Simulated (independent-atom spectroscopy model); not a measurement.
## Ion backscattering of Gd₂SnAu₂

Material: Gd₂SnAu₂, density 11.438 g/cm³ (from a DFT-relaxed cell). Calculated for a thin film: kinematic factor at the mean atomic weight, Rutherford cross section in the laboratory frame with L'Ecuyer screening, area = atoms × cross section. Energy loss, isotope splitting and nuclear resonances are left out, resolution is ideal, and atoms about as light as the ion give no peak.

Conditions: 2 MeV ⁷Li ions, scattering angle 170°.

```tsv
energy (keV)	assignment	relative intensity	kinematic factor	cross section (b/sr)
1581	Sn	20.2	0.7907	7.25
1675	Gd	66.0	0.8376	11.8
1736	Au	100.0	0.8681	18.0
```
